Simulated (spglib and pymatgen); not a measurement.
```cif
data_Ge4P8Zn4
_chemical_formula_sum 'Zn4 Ge4 P8'
_space_group_name_H-M_alt 'I-42d'
_space_group_IT_number 122
_space_group_name_Hall 'I -4 2bw'
_cell_length_a 5.44248
_cell_length_b 5.44248
_cell_length_c 10.72953
_cell_angle_alpha 90.000
_cell_angle_beta 90.000
_cell_angle_gamma 90.000
loop_
_atom_site_label
_atom_site_type_symbol
_atom_site_symmetry_multiplicity
_atom_site_Wyckoff_symbol
_atom_site_fract_x
_atom_site_fract_y
_atom_site_fract_z
_atom_site_occupancy
Zn1 Zn 4 a 0.00000 0.00000 0.00000 1
Ge1 Ge 4 b 0.00000 0.00000 0.50000 1
P1 P 8 d 0.25456 0.25000 0.12500 1
```

Problem. Do the factor-group analysis of the Γ-point phonons.

Solution. Point group -42m, 8 atoms in the primitive cell, 24 modes. Γ = A1 + 2A2 + 3B1 + 4B2 + 7E. Acoustic: B2 + E. IR active: 3B2 + 6E. Raman active: A1 + 3B1 + 3B2 + 6E. Silent: 2A2. (Labels as in phonopy's character tables, standard setting.)

Structure: Materials Project mp-4524, relaxed with DFT. Worked out with spglib and pymatgen to 0.01 Å.
